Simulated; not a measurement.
A run. Input:

Input:
```yaml
crystal:
  lattice:
    - [4.0171800296, 0.0, 0.0]
    - [-2.0085900148, 3.4789799572, 0.0]
    - [0.0, 0.0, 42.0]
  periodic: [true, true, false]
  atoms:
    - { symbol: Ge, position: [0.6666666667, 0.3333333333, 0.4511911] }
    - { symbol: Ge, position: [0.0, 0.0, 0.4707143] }
    - { symbol: Ge, position: [0.0, 0.0, 0.5292857] }
    - { symbol: Ge, position: [0.3333333333, 0.6666666667, 0.5488089] }
    - { symbol: F, position: [0.6666666667, 0.3333333333, 0.408884] }
    - { symbol: F, position: [0.3333333333, 0.6666666667, 0.591116] }
kpoints:
  mp_grid: { grid: [12, 12, 1] }
basis: { xc_grid: 2 }
hamiltonian:
  xc: pbe
  pseudopotentials: { kind: paw }
scf:
  occupations: { method: gaussian, width: 0.05 }
relax:
  f_tol: 0.02
  max_steps: 150
  cell: {}
output:
  eigenvalues: true
```

Output (shortened):

```
Pseudopotential: Ge, paw, valence charge 14
Pseudopotential: F, paw, valence charge 7
Functional definition: PBE
Crystal: 6 atoms, lattice volume = 586.979 Å³
Basis set: ecut = 420 eV, 11565 PW (Γ), exchange–correlation on 54×54×576 points (8 copies of the dense FFT grid, shifted against one another)
Bands: 42, of which v1, the nominal top of the filled ones, is band 35 counted from 1 (34 counted from 0)
Symmetry: 12 space group operations
Space group: P-3m1 (ITA 164), of the structure as read, at distance tolerance 8.4e-5 Å
k-points: 19 of 144
SCF 1 converged in 9 iterations: F = -18796.449982 eV  dr2 = 3.49e-10
relax step   1: F+E_penalty+E_count = -18796.44998221 eV  Δ(F+E_penalty+E_count) = +0.000e0 eV  max|allowed force component| = 4.575e-1 eV/Å  Δτ_max = 0.0000 Å  P = +3.067 N/m  Ω = 586.979 Å³  fix = [c, alpha, beta]  reactions: c +0.000 N/m  (9 SCF iters, dr2 …
Crystal: 6 atoms, lattice volume = 619.357 Å³
Basis set: ecut = 420 eV, 11961 PW (Γ), exchange–correlation on 54×54×576 points (8 copies of the dense FFT grid, shifted against one another)
the search or the solves at the SCF's close seem to have found levels that the self-consistency loop had missed (the run counts 1) …
SCF 2 converged in 8 iterations: F = -18796.519716 eV  dr2 = 1.87e-7
relax step   2: F+E_penalty+E_count = -18796.51971554 eV  Δ(F+E_penalty+E_count) = -6.973e-2 eV  max|allowed force component| = 4.532e-1 eV/Å  Δτ_max = 0.1491 Å  P = +0.822 N/m  Ω = 619.357 Å³  energy of the carried Pulay correction = -1.010e-2 eV  fix = [c, …
Crystal: 6 atoms, lattice volume = 630.736 Å³
Basis set: ecut = 420 eV, 12183 PW (Γ), exchange–correlation on 54×54×576 points (8 copies of the dense FFT grid, shifted against one another)
SCF 3 converged in 8 iterations: F = -18796.512392 eV  dr2 = 1.97e-8
relax step   3: F+E_penalty+E_count = -18796.51239213 eV  Δ(F+E_penalty+E_count) = +7.323e-3 eV  max|allowed force component| = 4.176e-1 eV/Å  Δτ_max = 0.1207 Å  P = -0.663 N/m  Ω = 630.736 Å³  energy of the carried Pulay correction = -1.353e-2 eV  fix = [c, …
Crystal: 6 atoms, lattice volume = 622.639 Å³
Basis set: ecut = 420 eV, 12009 PW (Γ), exchange–correlation on 54×54×576 points (8 copies of the dense FFT grid, shifted against one another)
SCF 4 converged in 10 iterations: F = -18796.545291 eV  dr2 = 1.14e-11
relax step   4: F+E_penalty+E_count = -18796.54529109 eV  Δ(F+E_penalty+E_count) = -2.558e-2 eV  max|allowed force component| = 1.114e-1 eV/Å  Δτ_max = 0.0589 Å  P = +0.062 N/m  Ω = 622.639 Å³  energy of the carried Pulay correction = -1.110e-2 eV  fix = [c, …
Crystal: 6 atoms, lattice volume = 621.755 Å³
SCF 5 converged in 6 iterations: F = -18796.546292 eV  dr2 = 4.23e-7
relax step   5: F+E_penalty+E_count = -18796.54629160 eV  Δ(F+E_penalty+E_count) = -1.001e-3 eV  max|allowed force component| = 3.994e-2 eV/Å  Δτ_max = 0.0133 Å  P = +0.039 N/m  Ω = 621.755 Å³  energy of the carried Pulay correction = -1.083e-2 eV  fix = [c, …
Crystal: 6 atoms, lattice volume = 622.248 Å³
SCF 6 converged in 5 iterations: F = -18796.546221 eV  dr2 = 7.86e-8
relax step   6: F+E_penalty+E_count = -18796.54622105 eV  Δ(F+E_penalty+E_count) = +7.055e-5 eV  max|allowed force component| = 7.811e-4 eV/Å  Δτ_max = 0.0014 Å  P = +0.004 N/m  Ω = 622.248 Å³  energy of the carried Pulay correction = -1.098e-2 eV  fix = [c, …
Crystal: 6 atoms, lattice volume = 622.248 Å³
Basis set: ecut = 420 eV, 12009 PW (Γ), exchange–correlation on 60×60×576 points (8 copies of the dense FFT grid, shifted against one another)
SCF 7 converged in 10 iterations: F = -18796.563221 eV  dr2 = 1.07e-12
relax step   7: F+E_penalty+E_count = -18796.56322107 eV  Δ(F+E_penalty+E_count) = -1.700e-2 eV  max|allowed force component| = 9.415e-4 eV/Å  Δτ_max = 0.0000 Å  P = +0.258 N/m  Ω = 622.248 Å³  fix = [c, alpha, beta]  reactions: c +0.000 N/m  stress off …
Crystal: 6 atoms, lattice volume = 625.147 Å³
Basis set: ecut = 420 eV, 12069 PW (Γ), exchange–correlation on 60×60×576 points (8 copies of the dense FFT grid, shifted against one another)
SCF 8 converged in 6 iterations: F = -18796.562975 eV  dr2 = 1.86e-8
relax step   8: F+E_penalty+E_count = -18796.56297476 eV  Δ(F+E_penalty+E_count) = +2.463e-4 eV  max|allowed force component| = 3.370e-3 eV/Å  Δτ_max = 0.0026 Å  P = +0.046 N/m  Ω = 625.147 Å³  energy of the carried Pulay correction = -8.970e-4 eV  fix = [c, …
Crystal: 6 atoms, lattice volume = 625.147 Å³
SCF 9 converged in 7 iterations: F = -18796.563863 eV  dr2 = 4.55e-12
relax step   9: F+E_penalty+E_count = -18796.56386270 eV  Δ(F+E_penalty+E_count) = -8.879e-4 eV  max|allowed force component| = 3.372e-3 eV/Å  Δτ_max = 0.0000 Å  P = +0.050 N/m  Ω = 625.147 Å³  fix = [c, alpha, beta]  reactions: c +0.000 N/m  stress off …
SCF converged after 7 iterations
Free energy (F): -18796.563863 eV
Harris-Foulkes:  -18796.563863 eV  (|F-HF|=7.04e-9)
Internal energy: -18796.563347 eV  (E = F + TS)
E sigma→0 (E₀):  -18796.563605 eV
Entropy (-TS):   -0.000516 eV (-0.086 meV/atom)
Fermi energy:    -7.070353 eV
--- Per-component energies (eV) ---
  E_band       = -1699.151463
  E_kinetic    = 853.049346
  E_local      = -246829.666428  (includes V_loc(G=0)·N_el)
  E_nonlocal   = 1821.250670
  E_hartree    = 122149.234644
  E_xc         = -458.663189
  E_vxc        = -458.645172  (∫ρ·V_xc dr)
  E_paw        = -8480.501888  (= ΣΔE_a)
  E_vpaw       = -1383.614853  (= ΣTr[D̂ρ^β])
  E_aug_tail   = 0.005315  (compensation charges beyond the density's cutoff)
  E_ewald      = 112148.728182
  E_smearing   = -0.000516  (= −TS)
  E_closure    = 0.000000  (closes the sum)
  Σ components = -18796.563863   (vs F -18796.563863, Δ=0.00e0)
--- Forces (eV/Å), atoms counted from 1 ---
  atom   1  Ge     0.00000000     0.00000000    -0.00256979
  atom   2  Ge     0.00000000     0.00000000     0.00099786
  atom   3  Ge     0.00000000     0.00000000    -0.00099786
  atom   4  Ge     0.00000000     0.00000000     0.00256979
  atom   5  F      0.00000000     0.00000000     0.00337172
  atom   6  F      0.00000000     0.00000000    -0.00337172
  max |Σ_I F_I| component: 1.85e-17 eV/Å
--- 2D stress c σ (N/m, compression-positive) ---
        0.049766       0.000000       0.000000
        0.000000       0.049766       0.000000
        0.000000       0.000000       0.000000
  P = ½ c Tr σ = 0.0498 N/m
--- Band table (eV; the first three rows and the last of 19) ---
  k-point 0: bands = ["-32.2962", "-32.2959", "-31.8149", "-31.8149", "-31.8147", "-31.8147", "-31.7872", "-31.7872", "-31.7860", "-31.7860", "-31.5261", "-31.4289", "-31.4289", "-31.4056", "-31.4056", "-31.3968", "-31.3968", "-31.3532", "-31.3532", …
  k-point 1: bands = ["-32.2962", "-32.2959", "-31.8163", "-31.8157", "-31.8156", "-31.8149", "-31.7863", "-31.7861", "-31.7852", "-31.7849", "-31.5249", "-31.4312", "-31.4304", "-31.4057", "-31.4036", "-31.3976", "-31.3959", "-31.3543", "-31.3534", …
  k-point 2: bands = ["-32.2964", "-32.2961", "-31.8191", "-31.8180", "-31.8169", "-31.8153", "-31.7844", "-31.7835", "-31.7834", "-31.7824", "-31.5215", "-31.4365", "-31.4336", "-31.4064", "-31.3996", "-31.3992", "-31.3931", "-31.3571", "-31.3539", …
  k-point 18: bands = ["-32.2971", "-32.2971", "-31.8376", "-31.8376", "-31.8105", "-31.8034", "-31.7780", "-31.7780", "-31.7739", "-31.7736", "-31.5006", "-31.4492", "-31.4492", "-31.4238", "-31.4238", "-31.3748", "-31.3748", "-31.3598", "-31.3598", …
--- Relaxed structure (7 steps of the walk, 6 accepted, 2 SCFs on fresh bases) ---
  F+E_penalty+E_count = -18796.56386270 eV   max|allowed force component| = 3.372e-3 eV/Å   (the final SCF, on the basis selected at the relaxed cell)
  cell:  # Å, volume = 625.1467 Å³
    - [4.145730119627886, 0.0, 4.726046671886903e-81]
    - [-2.072865059813943, 3.590307600832049, -9.312991125333639e-82]
    - [4.941126829192036e-80, 1.7284496640659415e-80, 42.0]
  atoms:
    - { symbol: Ge, position: [0.6666666666666666, 0.3333333333333333, 0.45289659999398885] }
    - { symbol: Ge, position: [-4.787931148136142e-19, 0.0, 0.4703570762682559] }
    - { symbol: Ge, position: [4.787931148136133e-19, 0.0, 0.529642923731744] }
    - { symbol: Ge, position: [0.3333333333333333, 0.6666666666666666, 0.5471034000060113] }
    - { symbol: F, position: [0.6666666666666666, 0.3333333333333333, 0.4109454828562474] }
    - { symbol: F, position: [0.3333333333333333, 0.6666666666666666, 0.5890545171437527] }
```

Cost: about 6 core-minutes (a rough figure) on shared cores.

The layer was typed in or built on a layer type; whether it exists free-standing was not checked. The cell was relaxed with PBE under the symmetry of its start; whether a distortion lowers the energy is not shown. Scalar-relativistic: spin–orbit coupling is off unless named, which matters more the heavier the elements.

Potentials: the later of the program's two PAW sets.

The program is a plane-wave DFT code.
